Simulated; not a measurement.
KLaS2:
```cif
data_K3La3S6
_chemical_formula_sum 'S6 La3 K3'
_space_group_name_H-M_alt 'R-3m :H'
_space_group_IT_number 166
_space_group_name_Hall '-R 3 2"'
_cell_length_a 4.29931
_cell_length_b 4.29931
_cell_length_c 22.09011
_cell_angle_alpha 90.000
_cell_angle_beta 90.000
_cell_angle_gamma 120.000
loop_
_atom_site_label
_atom_site_type_symbol
_atom_site_symmetry_multiplicity
_atom_site_Wyckoff_symbol
_atom_site_fract_x
_atom_site_fract_y
_atom_site_fract_z
_atom_site_occupancy
S1 S 6 c 0.00000 0.00000 0.23594 1
La1 La 3 b 0.00000 0.00000 0.50000 1
K1 K 3 a 0.00000 0.00000 0.00000 1
```
(The calculation used a cell of 4 atoms; values per cell refer to that cell.)

Relaxed at zero pressure with PBE in a plane-wave PAW code.

**Question.** The volume is raised by 9 % and shape and atoms relax at that volume. What pressure results, and how do the axes share the change?

**Answer.** -2.6 GPa; a 2.2 %, b 2.2 %, c 4.3 %; the energy rises by 23 meV/atom.

**Question.** The gap sampled on the k-mesh is 2.69 eV before. And after?

**Answer.** 2.80 eV.

**Question.** Give the new structure.

**Answer.** 
Space group R-3m, hexagonal axes (No. 166); a = b = 4.3950 Å, c = 23.0410 Å, α = β = 90.00°, γ = 120.00°

| atom | site | symmetry | x | y | z |
|---|---|---|---|---|---|
| S | 6c | 3m | 0.0000 | 0.0000 | 0.2329 |
| La | 3b | -3m | 0.0000 | 0.0000 | 0.5000 |
| K | 3a | -3m | 0.0000 | 0.0000 | 0.0000 |

The phase is kept; no other phase was compared at this pressure.

The workflow started from an entry of the Crystallography Open Database (COD, 300 K). Whether it is the stable phase at ambient conditions was not checked. Symmetry was held in the PBE relaxation; its stability against distortions is not shown here. Scalar-relativistic: spin–orbit coupling is off unless named, which matters more the heavier the elements.

Potentials: the later of the program's two PAW sets.
